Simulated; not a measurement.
CuLi4Nb6O18:
```
CELL_PARAMETERS angstrom
      5.15148     0.00000     0.00000
     -2.57574     4.46131     0.00000
      0.00000     0.00000    13.92082
ATOMIC_POSITIONS crystal
  Cu 0.00000 0.00000 0.20992
  Li 0.66667 0.33333 0.55715
  Li 0.33333 0.66667 0.38956
  Li 0.33333 0.66667 0.88191
  Li 0.00000 0.00000 0.72112
  Nb 0.33333 0.66667 0.16629
  Nb 0.66667 0.33333 0.33876
  Nb 0.00000 0.00000 0.50322
  Nb 0.33333 0.66667 0.66857
  Nb 0.66667 0.33333 0.83580
  Nb 0.00000 0.00000 0.99366
  O  0.05609 0.73917 0.10551
  O  0.68308 0.94391 0.10551
  O  0.00770 0.36858 0.27291
  O  0.26083 0.31692 0.10551
  O  0.36088 0.99230 0.27291
  O  0.63142 0.63912 0.27291
  O  0.70241 0.04560 0.43746
  O  0.34318 0.29759 0.43746
  O  0.67635 0.71323 0.60262
  O  0.95440 0.65682 0.43746
  O  0.03687 0.32365 0.60262
  O  0.28677 0.96313 0.60262
  O  0.37311 0.38078 0.76781
  O  0.00767 0.62689 0.76781
  O  0.33423 0.03385 0.93049
  O  0.61922 0.99233 0.76781
  O  0.69962 0.66577 0.93049
  O  0.96615 0.30038 0.93049
```
Starting moments (μB, in the order of the atoms Cu Li Li Li Li Nb Nb Nb Nb Nb Nb O O O O O O O O O O O O O O O O O O): 0.6 0.0 0.0 0.0 0.0 0.0 0.0 0.0 0.0 0.0 0.0 0.1 0.1 0.1 0.1 0.1 0.1 0.0 0.0 0.0 0.0 0.0 0.0 0.0 0.0 0.0 0.0 0.0 0.0.

Relaxed with r²SCAN. Special points in fractions of this cell's reciprocal vectors: Γ (0.000, 0.000, 0.000); M (0.500, 0.000, 0.000); K (0.333, 0.333, 0.000); A (0.000, 0.000, 0.500); L (0.500, 0.000, 0.500); H (0.333, 0.333, 0.500); H2 (0.333, 0.333, -0.500).

Task: List the band energies nearest the Fermi level at these points for the unnamed program at the r²SCAN level (PAW).

Result: In eV from the Fermi level; about four levels below and three above (degenerate sets whole), none deeper than 8.9 eV; points with the same levels are listed once.

```tsv
k	below	above
Γ ↑	-1.70 -1.70 -1.10 -1.10	2.10 2.10 2.44
M ↑	-1.86 -1.78 -1.21 -1.14	2.12 2.37 2.44
K ↑	-1.85 -1.79 -1.29 -1.08	2.18 2.23 2.25
A ↑	-1.70 -1.70 -1.10 -1.10	2.19 2.19 2.44
L ↑	-1.85 -1.77 -1.21 -1.15	2.16 2.37 2.46
H ↑	-1.88 -1.75 -1.30 -1.09	2.24 2.32 2.36
Γ ↓	-1.83 -1.83 -1.67 -1.67	0.03 0.03 2.12 2.12
M ↓	-1.83 -1.79 -1.63 -0.04	0.01 2.13 2.37
K ↓	-1.87 -1.72 -1.64 -0.19	0.11 2.18 2.24
A ↓	-1.76 -1.76 -1.68 -1.68	0.03 0.03 2.21 2.21
L ↓	-1.79 -1.78 -1.62 -0.04	0.01 2.17 2.38
H ↓	-1.88 -1.73 -1.61 -0.19	0.11 2.25 2.32
```

Space group P3. The start of the workflow was typed in or built on a structure type; neither database checked (COD, Materials Project) lists it. Whether it is the stable phase at ambient conditions was not checked. The cell was relaxed with r²SCAN under the symmetry of its start; its stability against distortions is not shown here. The final state is ferromagnetic, the only order run, not a proven ground state. Other orbital occupations within this spin state were not tried. No Hubbard U is applied. The metallic result rests on the threefold symmetry that was held: it keeps the half-filled spin-down pair of Cu²⁺ (d⁹) degenerate at Γ and A. A Jahn–Teller distortion, which was not tried, could split the pair and open a gap, and a functional without U can also miss a gap. Spin–orbit coupling is left out wherever it is not named.

Potentials: the later of the program's two PAW sets.
